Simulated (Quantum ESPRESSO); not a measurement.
```yaml
crystal:
  lattice:
    - [4.82587, 0.00000, 0.00000]
    - [0.00000, 4.82587, 0.00000]
    - [0.00000, 0.00000, 7.65414]
  atoms:
    - { symbol: Te, position: [0.02725, 0.02725, 0.00000] }
    - { symbol: Te, position: [0.47275, 0.52725, 0.75000] }
    - { symbol: Te, position: [0.97275, 0.97275, 0.50000] }
    - { symbol: Te, position: [0.52725, 0.47275, 0.25000] }
    - { symbol: O, position: [0.25994, 0.13949, 0.18473] }
    - { symbol: O, position: [0.36051, 0.75994, 0.93473] }
    - { symbol: O, position: [0.74006, 0.86051, 0.68473] }
    - { symbol: O, position: [0.63949, 0.24006, 0.43473] }
    - { symbol: O, position: [0.75994, 0.36051, 0.06527] }
    - { symbol: O, position: [0.86051, 0.74006, 0.31527] }
    - { symbol: O, position: [0.24006, 0.63949, 0.56527] }
    - { symbol: O, position: [0.13949, 0.25994, 0.81527] }
```
Geometry: a computed entry of the Materials Project; it was not checked against measured cells. It is TeO2 in P4₃2₁2; whether this form has been observed was not checked. Stability against distortions was not tested. Forces on the atoms reach 1.53 eV/Å at this level.

A lattice sum over point charges, one formal value an element (Te +4, O -2), with no Sternheimer factor, costs far less than a self-consistent run. Taken along the main axis of each site's self-consistent tensor, it gives:

| site | V along that axis, point charges (a.u.) |
|---|---|
| Te (atoms 1, 2, 3, 4) | 0.030 |
| O (atoms 5, 6, 7, 8, 9, 10, …) | 0.188 |

Task: How do the values of the PAW reconstruction of the field gradient on a scalar-relativistic PBE ground state (a modified build of Quantum ESPRESSO, JTH datasets) compare?

Result: 
```
site  Vzz, PAW (a.u.)  PAW over point charges
----  ---------------  ----------------------
Te             -4.838                    -160
O               1.371                     7.3
```
Along that axis the sign differs on Te.  Cores are frozen. Against all-electron runs on small test molecules, this scheme's |Vzz| missed by −2 to +6 % on O. Te had no test against all-electron runs. Spin–orbit coupling is left out, a limit on Te.
